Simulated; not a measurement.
**Notes on Sr₂InPd₂**

```
Sr Pd In
1.0
     0.04786    5.97618   -0.00916
     5.21326   -2.94651    0.01981
     1.93855    0.02782   -8.06146
Sr Pd In
4 4 2
Direct
  0.46427 0.62061 0.66805
  0.75177 0.26394 0.86902
  0.49028 0.24818 0.37719
  0.21989 0.74058 0.14795
  0.28152 0.28345 0.97880
  0.06356 0.71466 0.50842
  0.71701 0.74718 0.98905
  0.96892 0.26243 0.52260
  0.09825 0.98584 0.69827
  0.92658 0.02216 0.25334
```

Method: PBE, no spin polarisation; PAW, plane waves to 420 eV, 4×4×3 Γ-centred mesh, fermi-dirac occupations (width 0.1 eV), atoms fixed.

(1) Where is the largest force?

(2) Is it stable against the elements?

(3) Is there a gap?

(4) Describe some of the short contacts.

Origin: a strained cell with displaced atoms, so it need not be a known compound. Caveats: the k mesh is coarse if the cell is a metal; atoms or cell far from equilibrium.

Results:

(1) The largest is on In9: 4.45 eV/Å, components (0.31, 0.98, -4.33). It makes 134° with the line to a nearest neighbour, Pd8 at 2.40 Å.

(2) -0.41 eV an atom against the elements' usual phases (free molecules for gases, crystals otherwise, with no correction for O₂ or N₂), so it is bound against them; other compounds may still compete. Relaxing would lower it.

(3) It is a metal, with about 5.1 states/eV a cell as the mean within 0.25 eV of the Fermi level.

(4) Pd–In at 2.40 Å: least valence density 0.55 e/Å³ and ELF 0.24 there. Pd–Pd at 2.46 Å: least valence density 0.51 e/Å³ and ELF 0.22 there. Sr–Pd at 2.77 Å: least valence density 0.26 e/Å³ and ELF 0.12 there. Both are smooth PAW fields, read partly inside the augmentation spheres.

The run behind this (10 atoms in its input) needed 28 s on 2 threads (processor not recorded). The program was a development build.
